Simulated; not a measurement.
FeS₂ (marcasite type, space group Pnnm)

```yaml
crystal:
  lattice:
    - [4.36748, 0.00000, 0.00000]
    - [0.00000, 5.33315, 0.00000]
    - [0.00000, 0.00000, 3.34441]
  atoms:
    - { symbol: Fe, position: [0.50000, 0.50000, 0.50000] }
    - { symbol: Fe, position: [0.00000, 0.00000, 0.00000] }
    - { symbol: S, position: [0.70718, 0.87443, 0.50000] }
    - { symbol: S, position: [0.20718, 0.62557, 0.00000] }
    - { symbol: S, position: [0.79282, 0.37443, 0.00000] }
    - { symbol: S, position: [0.29282, 0.12557, 0.50000] }
```

The slice is a (010) plane (indices of the conventional cell) through the point (0.207, 0.626, 0.000) (fractional), spanned by u = [001] and v = [100] in vectors of this cell: u (3.34 Å) and v (4.37 Å, at 90° to u). It covers one period; positions are fractions (u, v).

All values below come from PBEsol (plane waves to 420 eV, PAW, scalar-relativistic). k mesh 8×6×10. Near the nuclei the fields are pseudised (PAW); where an atom keeps semicore shells as valence, they peak there. FeS2 is run without spin polarisation. FeS2 was relaxed with its symmetry unable to fall. Relaxed FeS2 has the space group of a phase filed in the COD or a table of measured cells, and wasn't matched to it further.

Three fields on this plane, each scaled to ten steps between its own extremes (0 low, 9 high; the total valence density on a logarithmic scale, the potential cut 8 eV below its top; x marks points blanked near nuclei; v = 0 in the bottom row):

Map A
```
|xxxx97311379xxx|
|xxxx85200258xxx|
|xxx7530000357xx|
|x87531000013578|
|554210000001245|
|321100000000112|
|111000111100011|
|111111233211111|
|111112344321111|
|111122233222111|
|111122111122111|
|001111xxxx11110|
|111111xxxx11111|
|22221xxxxxx1222|
|55531xxxxxx1355|
|x88731xxxx13788|
|xxx9621221269xx|
|xxxx95211259xxx|
|xxxx97322379xxx|
|xxxxx841148xxxx|
```

Map B
```
|xxxx96422469xxx|
|xxxx75311357xxx|
|xxx8641001468xx|
|x98642000024689|
|776431000013467|
|554321111112345|
|443322222222334|
|333333444433333|
|333345566554333|
|333455677655433|
|233456888865433|
|233468xxxx86433|
|334579xxxx97543|
|44567xxxxxx7654|
|77777xxxxxx7777|
|x99888xxxx88899|
|xxx9888888889xx|
|xxxx97666679xxx|
|xxxx97655679xxx|
|xxxxx754457xxxx|
```

Map C
```
|xxxx04899840xxx|
|xxxx06899860xxx|
|xxx0379999730xx|
|x00368999986300|
|234689999998643|
|667889999998876|
|778899988999887|
|778888877888887|
|788887666678888|
|888876433467888|
|888763000036788|
|998740xxxx04789|
|888620xxxx02688|
|77651xxxxxx1567|
|33441xxxxxx1443|
|x00110xxxx01100|
|xxx0110000110xx|
|xxxx03433430xxx|
|xxxx04666640xxx|
|xxxxx478874xxxx|
```

Question: Assign the maps to these fields: electron localisation function (ELF); valence electron density; electrostatic potential energy of an electron, from the cell's mean.

Answer: A is the electron localisation function (ELF); B is the valence electron density; C is the electrostatic potential energy of an electron, from the cell's mean.
